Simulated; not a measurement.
# How far is this La2SbAs3 from the hull?

Theory: DFT PBE, scalar-relativistic, plane waves, PAW. Settings: cutoff 420 eV, Γ-centred meshes spaced at most about 0.3 Å⁻¹, and about 0.25 Å⁻¹ or finer for metals (2π included), Gaussian smearing. No spin polarisation.

The zero of energy is the elements' standard structures at the same level; no fitted shifts are applied.

All energies are static (0 K, no zero-point motion). These runs have no spin–orbit coupling, which can matter for Sb. The reference form of As is held partly by dispersion forces, which this level lacks.

The competitors are the elements and 7 reference phases of this chemical system (from databases or known types: La2Sb, La4Sb3, LaAs, LaAs2, LaSb, LaSb2, SbAs), relaxed at the same level; other known phases may be missing.

The candidate was reached from: Li3Tl2Cd type (P4/mmm).

```
CELL_PARAMETERS angstrom
3.96985 0.00000 0.00000
0.00000 3.96985 0.00000
0.00000 0.00000 9.67948
ATOMIC_POSITIONS crystal
La 0.50000 0.50000 0.31947
La 0.50000 0.50000 0.68053
Sb 0.50000 0.50000 0.00000
As 0.00000 0.00000 0.82274
As 0.00000 0.00000 0.17726
As 0.00000 0.00000 0.50000
```

Q: Where does it stand against these competitors?

A: Not stable. Its formation energy is -0.757 eV/atom. The lowest competing mixture at this composition is this:

```tsv
phase	space group	source	share of atoms	ΔE_f (eV/atom)
Sb	-	element	0.1667	-0.0015
LaAs2	P2_1/c (No. 14)	Materials Project	0.5000	-1.059
LaAs	Fm-3m (No. 225)	Materials Project	0.3333	-1.566
```

The lowest database cell of Sb (-0.0015) lies slightly below the reference, hence the non-zero entry.

The mixture lies at -1.052 eV/atom, and the candidate lies 0.30 eV/atom above it. The candidate matches no cell in the subsets of the Crystallography Open Database and the Materials Project at hand. The margin is far too high for a likely synthesis.
